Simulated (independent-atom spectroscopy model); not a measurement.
## X-ray reflectivity of WO₃ / Si

Model calculation of the specular X-ray reflectivity by Parratt recursion with Névot-Croce roughness and Henke factors; no beam divergence or background; θ is the grazing angle of incidence, not 2θ. Photon energy 17479.3 eV; layers from the top.

| layer | density (g/cm³) | thickness (nm) | roughness of its top (nm) |
| --- | --- | --- | --- |
| WO₃ | 6.13 | 2.45 | 0.82 |
| Si | 2.33 | substrate | 0.57 |

| θ (°) | log₁₀ R |
| --- | --- |
| 0.1 | -0.08 |
| 0.15 | -1.18 |
| 0.2 | -1.60 |
| 0.25 | -1.92 |
| 0.3 | -2.21 |
| 0.35 | -2.49 |
| 0.4 | -2.78 |
| 0.45 | -3.08 |
| 0.5 | -3.39 |
| 0.55 | -3.73 |
| 0.6 | -4.11 |
| 0.65 | -4.52 |
| 0.7 | -4.99 |
| 0.75 | -5.53 |
| 0.8 | -6.08 |
| 0.85 | -6.36 |
| 0.9 | -6.34 |
| 0.95 | -6.33 |
| 1 | -6.39 |
| 1.05 | -6.51 |
| 1.1 | -6.68 |
| 1.15 | -6.88 |
| 1.2 | -7.11 |
| 1.25 | -7.36 |
| 1.3 | -7.62 |
| 1.35 | -7.89 |
| 1.4 | -8.17 |
| 1.45 | -8.45 |
| 1.5 | -8.72 |
| 1.55 | -8.99 |

The reflectivity stays below one half from 0.15° on. Away from its ends the grid shows 1 minimum deeper than 0.02 in log₁₀ R, and log₁₀ R is -9.0 at 1.55°.
